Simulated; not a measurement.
Relaxed-ion elastic tensor of Hg$_{3}$S$_{2}$F$_{2}$ in space group I2_13 (No. 199; Hg on 12b, S on 8a, F on 8a) in GPa (Voigt order), plane-wave PAW LDA; density 9.22 g/cm³, 18.11 Å³ per atom.

```
80.4  25.2  25.2   0.0   0.0   0.0
25.2  80.4  25.2   0.0   0.0   0.0
25.2  25.2  80.4   0.0   0.0   0.0
 0.0   0.0   0.0  -1.9   0.0   0.0
 0.0   0.0   0.0   0.0  -1.9   0.0
 0.0   0.0   0.0   0.0   0.0  -1.9
```

Task: Is the crystal mechanically stable?

Result: No: the smallest eigenvalue of C is -1.9 GPa.

The workflow started from a Materials Project entry (that database holds measured and hypothetical structures alike); the Crystallography Open Database files this formula in space group No. 199, but the cells were not matched. Whether it is the stable phase at ambient conditions was not checked. The LDA relaxation kept the symmetry of its start. At this level the phase is mechanically unstable. Scalar-relativistic: spin–orbit coupling is off unless named, which matters more the heavier the elements.

Potentials: the later of the program's two PAW sets.
